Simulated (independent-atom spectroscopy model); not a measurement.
Electron backscattering and penetration of FeClO

Material: FeClO, density 3.456 g/cm³ (from a DFT-relaxed cell). Simulated by single-scattering Monte Carlo in a thick homogeneous target (6000 tracks per energy, so values carry statistical noise): Dirac partial-wave elastic cross sections of free atoms and continuous slowing down by the Joy-Luo formula, without straggling or secondary electrons. Tracks are followed down to 3 % of the beam energy or 100 eV, whichever is larger.

Beam tilt 0° from the normal.

```
beam (keV)  backscatter coefficient  mean exit energy / beam energy  depth holding 99 % of tracks (nm)  median deposition depth (nm)  radius holding 90 % of exits (nm)
         3                     0.24                            0.66                                110                            38                                 64
        15                     0.23                            0.65                               1500                           540                                930
        30                     0.23                            0.63                               5100                          1700                               3100
```

Run: 1.6 s of CPU time on 1 thread of Intel(R) Xeon(R) Processor @ 2.60GHz (shared host), peak memory 0.87 GiB.
